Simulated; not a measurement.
LaTiHO$_{2}$:
```xyz
5
Lattice="3.9713 0.0000 0.0000 0.0000 3.9713 0.0000 0.0000 0.0000 3.6291" Properties=species:S:1:pos:R:3 pbc="T T T"
La     1.9857     1.9857     1.8146
Ti     0.0000     0.0000     0.0000
O      1.9857     0.0000     0.0000
O      0.0000     1.9857     0.0000
H      0.0000     0.0000     1.8146
```

Relaxed with PBEsol. Special points in fractions of this cell's reciprocal vectors: Γ (0.000, 0.000, 0.000); X (0.000, 0.500, 0.000); M (0.500, 0.500, 0.000); Z (0.000, 0.000, 0.500); R (0.000, 0.500, 0.500); A (0.500, 0.500, 0.500).

Problem. List the band energies nearest the Fermi level at these points for plane-wave PAW PBEsol with spin–orbit coupling.

Solution. In eV from the Fermi level; about four levels below and three above (degenerate sets whole), none deeper than 8.9 eV; points with the same levels are listed once.

```
k                    below                above
-  -----------------------  -------------------
Γ  -0.12 -0.12 -0.12 -0.12  0.67 0.67 1.42 1.42
X  -5.54 -5.54 -0.32 -0.32  0.04 0.04 1.15 1.15
M  -6.30 -6.30 -4.34 -4.34  1.08 1.08 1.11 1.11
Z  -0.65 -0.65 -0.43 -0.43  0.63 0.63 1.46 1.46
R  -3.71 -3.71 -1.83 -1.83  0.68 0.68 1.08 1.08
A  -5.50 -5.50 -4.25 -4.25  0.82 0.82 0.96 0.96
```

Space group P4/mmm. The start of the workflow was typed in or built on a structure type; neither database checked (COD, Materials Project) lists it. Its standing as an ambient phase is unchecked. The cell was relaxed with PBEsol under the symmetry of its start; its stability against distortions is not shown here. The workflow began spin-polarised and lost its moments. The compound may be a true metal, but semilocal functionals without U, or a wrong spin order, can also close a gap.

Potentials: the earlier of the program's two PAW sets. The files were generated under PBE; for other functionals the program regenerates the frozen cores, and for LDA and PBEsol the local potential too.
